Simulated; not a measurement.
Y₂F₂N:
```yaml
crystal:
  lattice:
    - [3.46342, 0.00000, 0.00000]
    - [-1.73171, 2.99941, 0.00000]
    - [0.00000, 0.00000, 37.00000]
  atoms:
    - { symbol: F, position: [0.33333, 0.66667, 0.43023] }
    - { symbol: Y, position: [0.66667, 0.33333, 0.46403] }
    - { symbol: N, position: [0.00000, 0.00000, 0.50000] }
    - { symbol: Y, position: [0.33333, 0.66667, 0.53597] }
    - { symbol: F, position: [0.66667, 0.33333, 0.56977] }
```
Free-standing layer in the xy plane with vacuum along z and no interaction between images.

Relaxed with PBE.

**Question.** Decompose the optical modes at Γ and say which are infrared and Raman allowed.

**Answer.** Point group -3m: 2A1g + 2A2u + 2Eg + 2Eu. Infrared: A2u, Eu. Raman: A1g, Eg.

**Question.** Assign frequencies (DFPT, DFT-PBE with PAW potentials).

**Answer.** Eg 125, A1g 202, Eg 236, Eu 242, A2u 358, A1g 383, Eu 438, A2u 449 cm⁻¹.

Space group P-3m1 (M2XT2 MXene (fcc sites)-type). The layer was typed in or built on a layer type; whether it exists free-standing was not checked. The cell was relaxed with PBE under the symmetry of its start; whether a distortion lowers the energy is not shown. The workflow began spin-polarised and lost its moments. As this level gives no gap, phonon frequencies hold no LO–TO term and depend on the k-mesh and smearing (Fermi–Dirac, 0.1 eV here).

Potentials: the later of the program's two PAW sets.
